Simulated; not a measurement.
A run. Input:

Input:
```yaml
crystal:
  lattice:
    - [-2.4385, 3.904, 1.6185]
    - [2.4385, -3.904, 1.6185]
    - [2.4385, 3.904, -1.6185]
  atoms:
    - { symbol: C, position: [0.407892, 0.0, 0.907892] }
    - { symbol: C, position: [0.592108, 0.5, 0.592108] }
    - { symbol: C, position: [0.592108, 0.0, 0.092108] }
    - { symbol: C, position: [0.407892, 0.5, 0.407892] }
    - { symbol: C, position: [0.435605, 0.863863, 0.571742] }
    - { symbol: C, position: [0.792121, 0.863863, 0.928258] }
    - { symbol: C, position: [0.564395, 0.136137, 0.428258] }
    - { symbol: C, position: [0.207879, 0.136137, 0.071742] }
kpoints:
  mp_grid: { grid: [9, 9, 9] }
basis: { xc_grid: 2 }
hamiltonian:
  xc: pbe
  pseudopotentials: { paw: { folder: ./paw }, kind: paw }
scf:
  occupations: { method: gaussian, width: 0.05 }
relax:
  f_tol: 0.02
  max_steps: 150
  cell: {}
output: { eigenvalues: true }
```

Output (shortened):

```
Pseudopotential: C, paw, valence charge 4
Functional definition: PBE
Crystal: 8 atoms, lattice volume = 61.632 Å³
Basis set: ecut = 420 eV, 1213 PW (Γ), exchange–correlation on 72×72×72 points (8 copies of the dense FFT grid, shifted against one another)
Bands: 24, of which v1, the nominal top of the filled ones, is band 16 counted from 1 (15 counted from 0)
Symmetry: 8 space group operations
Space group: Imma (ITA 74), of the structure as read, at distance tolerance 4.0e-5 Å
k-points: 125 of 729
SCF 1 converged in 9 iterations: F = -2004.103408 eV  dr2 = 4.22e-9
relax step   1: F+E_penalty+E_count = -2004.10340754 eV  Δ(F+E_penalty+E_count) = +0.000e0 eV  max|allowed force component| = 2.056e0 eV/Å  Δτ_max = 0.0000 Å  P = +1.646 GPa  Ω = 61.632 Å³  (9 SCF iters, dr2 threshold 1.00e-7 eV, accepted)
Crystal: 8 atoms, lattice volume = 62.245 Å³
Basis set: ecut = 420 eV, 1221 PW (Γ), exchange–correlation on 72×72×72 points (8 copies of the dense FFT grid, shifted against one another)
SCF 2 converged in 6 iterations: F = -2004.233529 eV  dr2 = 5.87e-9
relax step   2: F+E_penalty+E_count = -2004.23352873 eV  Δ(F+E_penalty+E_count) = -1.301e-1 eV  max|allowed force component| = 1.128e0 eV/Å  Δτ_max = 0.0350 Å  P = -0.031 GPa  Ω = 62.245 Å³  energy of the carried Pulay correction = -1.478e-3 eV  (6 SCF iters, …
Crystal: 8 atoms, lattice volume = 63.089 Å³
Basis set: ecut = 420 eV, 1233 PW (Γ), exchange–correlation on 72×72×72 points (8 copies of the dense FFT grid, shifted against one another)
the search or the solves at the SCF's close seem to have found levels that the self-consistency loop had missed (the run counts 1) …
SCF 3 converged in 6 iterations: F = -2004.294201 eV  dr2 = 9.36e-10
relax step   3: F+E_penalty+E_count = -2004.29420131 eV  Δ(F+E_penalty+E_count) = -6.067e-2 eV  max|allowed force component| = 3.370e-1 eV/Å  Δτ_max = 0.0167 Å  P = +0.259 GPa  Ω = 63.089 Å³  energy of the carried Pulay correction = -3.489e-3 eV  (6 SCF …
Crystal: 8 atoms, lattice volume = 62.977 Å³
SCF 4 converged in 6 iterations: F = -2004.297753 eV  dr2 = 6.22e-11
relax step   4: F+E_penalty+E_count = -2004.29775301 eV  Δ(F+E_penalty+E_count) = -3.552e-3 eV  max|allowed force component| = 5.622e-2 eV/Å  Δτ_max = 0.0062 Å  P = -0.312 GPa  Ω = 62.977 Å³  energy of the carried Pulay correction = -3.224e-3 eV  (6 SCF …
Crystal: 8 atoms, lattice volume = 63.090 Å³
SCF 5 converged in 6 iterations: F = -2004.298076 eV  dr2 = 6.56e-12
relax step   5: F+E_penalty+E_count = -2004.29807588 eV  Δ(F+E_penalty+E_count) = -3.229e-4 eV  max|allowed force component| = 6.425e-3 eV/Å  Δτ_max = 0.0013 Å  P = -0.038 GPa  Ω = 63.090 Å³  energy of the carried Pulay correction = -3.492e-3 eV  (6 SCF …
Crystal: 8 atoms, lattice volume = 63.040 Å³
SCF 6 converged in 6 iterations: F = -2004.298213 eV  dr2 = 1.02e-12
relax step   6: F+E_penalty+E_count = -2004.29821341 eV  Δ(F+E_penalty+E_count) = -1.375e-4 eV  max|allowed force component| = 1.658e-3 eV/Å  Δτ_max = 0.0003 Å  P = +0.028 GPa  Ω = 63.040 Å³  energy of the carried Pulay correction = -3.374e-3 eV  (6 SCF …
Crystal: 8 atoms, lattice volume = 63.040 Å³
SCF 7 converged in 6 iterations: F = -2004.302644 eV  dr2 = 3.89e-13
relax step   7: F+E_penalty+E_count = -2004.30264417 eV  Δ(F+E_penalty+E_count) = -4.431e-3 eV  max|allowed force component| = 1.704e-3 eV/Å  Δτ_max = 0.0000 Å  P = +0.139 GPa  Ω = 63.040 Å³  stress off target by 2.41e-1 GPa  SCF on the basis re-selected at …
Crystal: 8 atoms, lattice volume = 63.148 Å³
SCF 8 converged in 6 iterations: F = -2004.302465 eV  dr2 = 3.59e-12
relax step   8: F+E_penalty+E_count = -2004.30246455 eV  Δ(F+E_penalty+E_count) = +1.796e-4 eV  max|allowed force component| = 2.017e-3 eV/Å  Δτ_max = 0.0004 Å  P = +0.006 GPa  Ω = 63.148 Å³  energy of the carried Pulay correction = -2.754e-4 eV  (6 SCF …
Crystal: 8 atoms, lattice volume = 63.148 Å³
SCF 9 converged in 7 iterations: F = -2004.302757 eV  dr2 = 2.67e-16
relax step   9: F+E_penalty+E_count = -2004.30275671 eV  Δ(F+E_penalty+E_count) = -2.922e-4 eV  max|allowed force component| = 1.990e-3 eV/Å  Δτ_max = 0.0000 Å  P = +0.009 GPa  Ω = 63.148 Å³  stress off target by 2.19e-2 GPa  SCF on the basis re-selected at …
SCF converged after 7 iterations
Stability not checked: this state was not tested for a lower state beside it, because too few of the mixer's solves of this state at the end of the SCF gave a …
Free energy (F): -2004.302757 eV
Harris-Foulkes:  -2004.302757 eV  (|F-HF|=6.82e-13)
Internal energy: -2004.302575 eV  (E = F + TS)
E sigma→0 (E₀):  -2004.302666 eV
Entropy (-TS):   -0.000182 eV (-0.023 meV/atom)
Fermi energy:    8.098517 eV
--- Per-component energies (eV) ---
  E_band       = -19.255129
  E_kinetic    = 704.952799
  E_local      = -914.143282  (includes V_loc(G=0)·N_el)
  E_nonlocal   = 187.274450
  E_hartree    = 263.158671
  E_xc         = -374.773506
  E_vxc        = -461.656948  (∫ρ·V_xc dr)
  E_paw        = -800.168108  (= ΣΔE_a)
  E_vpaw       = -61.999632  (= ΣTr[D̂ρ^β])
  E_aug_tail   = 0.000141  (compensation charges beyond the density's cutoff)
  E_ewald      = -1070.603741
  E_smearing   = -0.000182  (= −TS)
  E_closure    = 0.000000  (closes the sum)
  Σ components = -2004.302757   (vs F -2004.302757, Δ=0.00e0)
--- Forces (eV/Å), atoms counted from 1 ---
  atom   1  C      0.00000000    -0.00199011     0.00000000
  atom   2  C      0.00000000     0.00199011     0.00000000
  atom   3  C      0.00000000     0.00199011     0.00000000
  atom   4  C      0.00000000    -0.00199011     0.00000000
  atom   5  C      0.00000000     0.00097120     0.00008172
  atom   6  C      0.00000000    -0.00097120     0.00008172
  atom   7  C      0.00000000    -0.00097120    -0.00008172
  atom   8  C      0.00000000     0.00097120    -0.00008172
  max |Σ_I F_I| component: 4.86e-17 eV/Å
--- Stress (GPa, compression-positive) ---
        0.011895       0.000000       0.000000
        0.000000      -0.005437       0.000000
        0.000000       0.000000       0.021908
  P = ⅓ Tr σ = 0.0095 GPa (0.095 kbar)
--- Band table (eV; the first three rows and the last of 125) ---
  k-point 0: bands = ["-11.3450", "-6.3011", "-5.9161", "-5.4554", "-4.8730", "-4.6370", "-4.2247", "1.3751", "1.5072", "2.5163", "3.3920", "3.6447", "5.6299", "5.6750", "6.8660", "7.1178", "8.5829", "10.0146", "12.9869", "14.3300", "15.5857", "16.3604", "16.8400", "17.1418"]
  k-point 1: bands = ["-11.2683", "-6.7821", "-6.2286", "-5.7389", "-4.3775", "-4.2536", "-3.7247", "1.1965", "1.4655", "2.3941", "3.5111", "3.5290", "5.2475", "5.8697", "6.8597", "6.9922", "8.6153", "10.0478", "12.7999", "14.4655", "15.7993", "16.6074", "16.8260", "16.9922"]
  k-point 2: bands = ["-11.0387", "-7.7413", "-6.4621", "-6.1359", "-3.7774", "-3.5730", "-2.5433", "0.7414", "1.2366", "2.2158", "3.1569", "3.8273", "4.5600", "6.0225", "6.6579", "6.8323", "8.7340", "10.1929", "12.3970", "14.8531", "16.0491", "16.2735", "17.0547", "17.2680"]
  k-point 124: bands = ["-9.7320", "-9.5033", "-7.9402", "-6.1627", "-2.3825", "-1.2358", "-0.6463", "0.1357", "0.6292", "0.7057", "2.8163", "2.9323", "3.6247", "5.8421", "5.9399", "7.3674", "9.8055", "11.9781", "12.2299", "12.4073", "15.3457", "17.4852", "18.0251", "18.3325"]
--- Relaxed structure (7 steps of the walk, 7 accepted, 2 SCFs on fresh bases) ---
  F+E_penalty+E_count = -2004.30275671 eV   max|allowed force component| = 1.990e-3 eV/Å   (the final SCF, on the basis selected at the relaxed cell)
  cell:  # Å, volume = 63.1481 Å³
    - [-2.4448842174080125, 3.900361558316649, 1.655529339850294]
    - [2.4448842174080125, -3.900361558316649, 1.655529339850294]
    - [2.4448842174080125, 3.900361558316649, -1.655529339850294]
  atoms:
    - { symbol: C, position: [0.41130377784296496, 0.0, 0.9113037778429651] }
    - { symbol: C, position: [0.5886962221570348, 0.5, 0.5886962221570349] }
    - { symbol: C, position: [0.5886962221570349, 5.551115123125783e-17, 0.08869622215703488] }
    - { symbol: C, position: [0.41130377784296507, 0.5, 0.41130377784296507] }
    - { symbol: C, position: [0.44981591931584536, 0.8770894705994625, 0.5727264487163827] }
    - { symbol: C, position: [0.8043630218830797, 0.8770894705994626, 0.927273551283617] }
    - { symbol: C, position: [0.5501840806841545, 0.12291052940053739, 0.42727355128361716] }
    - { symbol: C, position: [0.19563697811692013, 0.12291052940053736, 0.07272644871638277] }
```

Cost: about 2.2 core-minutes (a rough figure) on shared cores.

The start of the workflow was typed in or built on a structure type; neither database checked (COD, Materials Project) lists it. It is not the phase usual at ambient conditions (space group No. 194, 227). The PBE relaxation kept the symmetry of its start; whether a distortion lowers the energy is not shown.

Potentials: the earlier of the program's two PAW sets.

The program is a plane-wave DFT code.
